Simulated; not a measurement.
### Question
GeI₂ (CdI2 type, P-3m1) is relaxed with LDA in a plane-wave PAW code. What lattice parameters of the conventional cell result?

### Answer
a = 4.147 Å, c = 6.645 Å.

### Question
Give the free coordinates with the occupied sites.

### Answer
In one choice of origin and axes:

```csv
atom,site,symmetry,x,y,z
Ge,1a,-3m.,0.0000,0.0000,0.0000
I,2d,3m.,0.3333,0.6667,0.2596
```

### Question
Is it a metal or does it have a gap at this level?

### Answer
A gap of 1.73 eV.

The workflow started from an entry of the Crystallography Open Database (COD), which files this formula under 2 space groups. Whether it is the stable phase at ambient conditions was not checked. The LDA relaxation kept the symmetry of its start; of distortions, only those at the zone centre were tested. A crystal of weakly bound layers computed without a dispersion correction: the cell and the soft elastic constants depend strongly on that. Spin–orbit coupling is left out wherever it is not named.

Potentials: the later of the program's two PAW sets.
